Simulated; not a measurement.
# Y3Th

Level of theory: DFT, LDA, scalar-relativistic, no spin polarisation; plane waves to 420 eV with PAW datasets, Γ-centred 10×10×10 mesh, 0.05 eV Gaussian smearing; PAW files: the program's generated set soft_2.

```
Th Y
1.0
    -2.52048    2.52048    4.91103
     2.52048   -2.52048    4.91103
     2.52048    2.52048   -4.91103
Th Y
1 3
Direct
  0.00000 0.00000 0.00000
  0.75000 0.25000 0.50000
  0.25000 0.75000 0.50000
  0.50000 0.50000 0.00000
```

The chain of runs began from a structure of the Materials Project database, expanded in volume; all values here are this work's own. Such entries can be computed or ordered models and not known phases.

At this volume the pressure is -2.3 GPa, so the search was stopped short, and this level's equilibrium lies at a smaller volume.

Path: Γ–X–P–N–Γ–M–S | S0–Γ | X–R | G–M, with Γ = (0.000, 0.000, 0.000), X = (0.000, 0.000, 0.500), P = (0.250, 0.250, 0.250), N = (0.000, 0.500, 0.000), M = (0.500, 0.500, -0.500), S = (0.316, 0.684, -0.316), S0 = (-0.316, 0.316, 0.316), R = (-0.132, 0.132, 0.500), G = (0.500, 0.500, -0.132) in reciprocal vectors of the calculation's cell.

Q: Is it a metal or an insulator, and if it has a gap, where are the band edges on this path?

A: A metal: bands cross the Fermi level.

Levels between -6 and 4 eV from the Fermi level at the path's named points:
| point | below E_F (eV) | above E_F (eV) |
| --- | --- | --- |
| Γ | -4.75 -2.15 -1.35 -1.25 -0.58 -0.07 -0.07 | 0.56 0.56 1.15 1.67 1.67 1.90 1.91 1.91 1.96 2.03 2.46 2.46 2.97 3.84 3.90 3.90 |
| X | -2.36 -2.23 -1.55 -1.03 | 0.07 0.15 0.26 0.26 1.22 1.32 1.46 1.60 1.61 1.66 1.74 1.76 2.00 2.06 2.37 2.55 2.75 2.76 3.33 3.82 |
| P | -2.15 -1.90 -1.90 -1.66 | 0.05 0.60 0.60 0.73 0.91 1.27 1.27 1.43 1.60 1.60 1.63 1.68 2.28 2.29 2.29 2.29 2.65 2.65 2.69 |
| N | -2.55 -2.06 -0.93 -0.48 -0.37 -0.24 -0.12 -0.08 -0.07 | 0.68 0.79 1.03 1.54 1.67 1.73 2.37 2.39 2.66 2.86 3.07 3.22 3.38 3.67 3.79 3.84 |
| M | -2.92 -2.39 -2.35 -1.93 -1.27 -1.27 -0.35 -0.16 | 1.05 1.49 1.49 1.78 1.78 1.85 1.88 2.62 3.06 3.06 3.32 3.47 3.47 3.85 3.85 |
| S and S0 | -2.22 -1.90 -1.87 -1.21 -0.71 -0.24 -0.09 | 0.00 0.55 0.63 1.02 1.34 1.55 1.65 1.72 2.45 2.52 2.54 2.64 3.15 3.25 3.45 3.82 3.89 |
| R and G | -2.27 -2.18 -1.46 -1.03 -0.22 -0.09 | 0.07 0.13 0.94 1.21 1.38 1.42 1.46 1.59 1.78 1.86 2.11 2.20 2.35 2.66 2.73 3.29 3.62 |

The calculation's cell holds 45 valence electrons, an odd number. Without magnetic order each band takes two, so one stays part-filled and the crystal must be a metal. (Only strong correlation, outside this picture, could make a Mott insulator of it.)

Spin–orbit coupling, which matters for such heavy elements, is left out.

Run time: the LDA single point behind this (4 atoms in its input) took 29 s (wall time) on 4 threads (processor not recorded). The command was `dft run input.yaml --threads 4 --pin off --max-ram 4096MiB --backend cpu --events-out ev --progress --plain --runs-dir out`. The program was a development build.
